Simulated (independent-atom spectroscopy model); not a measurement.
Calculated: angle-resolved photoelectron peak ratio of a uniform film on a substrate, with effective attenuation lengths from TPP-2M inelastic mean free paths (nominal band gaps) corrected for elastic scattering by the single-scattering albedo, Dirac-Hartree-Slater cross sections, magic-angle geometry in the dipole approximation. Angles are from the surface normal. Film La (5.9 g/cm³) on InP (4.81 g/cm³), photon energy 1486.7 eV, peaks La 3d5/2 (film) and In 3d5/2 (substrate).

Attenuation lengths: 1.19 nm for the film peak in the film, 1.73 nm for the substrate peak in the film and 1.98 nm in the substrate.

Q: The model is R = R∞·[1 − exp(−d/(L_f cos θ))]/exp(−d/(L_s cos θ)), with L_f and L_s the lengths of the film and substrate peaks in the film, and R∞ = 1.627 the ratio of the two bulk signals. How thick is the film?

```tsv
emission angle (°)	film/substrate ratio
0	86.7
10	92.2
20	112
30	161
40	293
```

A: d = 6.9 nm. At normal emission 1 − exp(−d/L_f) = 0.997 and exp(−d/L_s) = 0.0187, which gives R ≈ 86.7.
